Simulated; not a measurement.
The calculation used DFT PBE, scalar-relativistic, plane waves, PAW. Cutoff 420 eV, Γ-centred meshes of about 0.25 Å⁻¹ or finer for metals and 0.3 Å⁻¹ for insulators (2π included), Gaussian smearing. Collinear spin where magnetic atoms keep a moment.

A search for AlRuN relaxed 27 candidates briefly (structure types from databases with the species swapped and random cells on Wyckoff sites, of up to 6 atoms) and refined the best few, then tested the leader with random kicks and phonons.

The zero of energy is the elements' standard structures at the same level (N₂ as a molecule); no fitted shifts are applied.

Problem. Which structure came out lowest?

Solution. Space group P6_3mc (No. 186), hexagonal, a = 2.886 Å, c = 9.081 Å. Al has 3 N at 2.07 Å, 3 Ru at 2.61 Å, 6 Al at 2.89 Å and 3 Ru at 3.03 Å; Ru has 3 N at 2.12 Å, 3 Al at 2.61 Å, 6 Ru at 2.89 Å and 3 Al at 3.03 Å; N is surrounded by 3 Al at 2.07 Å and 3 Ru at 2.12 Å. It came from a cell built on the sites of a database cell of NaSnN (P6_3mc). The next of the refined candidates lies 59 meV/atom higher. Its energy over the elements is −0.240 eV/atom, and it has a gap of 0.19 eV on the mesh, with no moments. Its phonons show no imaginary mode on the q points computed. With its atoms moved at random it came back.

```
CELL_PARAMETERS angstrom
2.88639 0.00000 0.00000
-1.44320 2.49969 0.00000
0.00000 0.00000 9.08102
ATOMIC_POSITIONS crystal
Al 0.33333 0.66667 0.25287
Al 0.66667 0.33333 0.75287
Ru 0.00000 0.00000 0.97394
Ru 0.00000 0.00000 0.47394
N 0.66667 0.33333 0.11783
N 0.33333 0.66667 0.61783
```

It is the lowest that this search found, not a proven ground state; larger cells weren't tried, and a mixture of other phases may lie lower. Kohn–Sham gaps at this level usually fall short of measured ones. Small gaps are read on the mesh alone, and bands can cross between its points. The runs of the search kept here took about 67 CPU minutes on Intel(R) Xeon(R) 6975P-C (Granite Rapids), a shared host. Some structure types and database cells were kept out of the candidates from the start, so a known form may be missing.
